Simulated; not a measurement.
# InPd$_{3}$N: computed property card

InPd₃N:
```cif
data_InNPd3
_chemical_formula_sum 'In1 Pd3 N1'
_space_group_name_H-M_alt 'Pm-3m'
_space_group_IT_number 221
_space_group_name_Hall '-P 4 2 3'
_cell_length_a 4.17948
_cell_length_b 4.17948
_cell_length_c 4.17948
_cell_angle_alpha 90.000
_cell_angle_beta 90.000
_cell_angle_gamma 90.000
loop_
_atom_site_label
_atom_site_type_symbol
_atom_site_symmetry_multiplicity
_atom_site_Wyckoff_symbol
_atom_site_fract_x
_atom_site_fract_y
_atom_site_fract_z
_atom_site_occupancy
In1 In 1 a 0.00000 0.00000 0.00000 1
Pd1 Pd 3 c 0.00000 0.50000 0.50000 1
N1 N 1 b 0.50000 0.50000 0.50000 1
```

Space group Pm-3m (No. 221), anti-perovskite; conventional cell a = b = c = 4.179 Å, α = β = γ = 90.00°.

Method: plane-wave PAW r²SCAN. Structure relaxed to zero pressure with the same functional. Other levels are named where they apply.

### Cell and energy

- Volume per atom: 14.60 Å³
- Density: 10.19 g/cm³
- Formation energy from the elements (no fitted shifts): -0.029 eV/atom

### Electronic structure

- Electronic character = metallic (no gap)
- Density of states at the Fermi level = 0.27 states/eV per atom (mean over ±0.08 eV)
- Gap with spin–orbit coupling = none (metallic)

### Mechanics

Bulk modulus (Birch–Murnaghan fit): 172 GPa
Pressure derivative B′: 5.2
Elastic constants (relaxed ions, GPa): C11 = 262, C12 = 127, C44 = 32.8
Mechanical stability: stable (all eigenvalues of C positive)
Hill bulk and shear moduli: 172 and 44.0 GPa
Young's modulus: 122 GPa
Poisson's ratio: 0.38
Debye temperature from the elastic constants: 286 K

### Charges

* **Bader charges**: In +0.73, Pd +0.08, N -0.98 e

The start of the workflow was typed in or built on a structure type; neither database checked (COD, Materials Project) lists it. Its standing as an ambient phase is unchecked. Symmetry was held in the r²SCAN relaxation; its stability against distortions is not shown here. The run is not spin-polarised. As this level gives no gap, shear constants depend on the k-mesh and smearing (Fermi–Dirac, 0.1 eV here). The references are the lowest solids computed at this level, not always the standard phases (solids in place of the gases). Spin–orbit coupling is left out wherever it is not named.

Potentials: the earlier of the program's two PAW sets. The files were generated under PBE; for other functionals the program regenerates the frozen cores, and for LDA and PBEsol the local potential too.
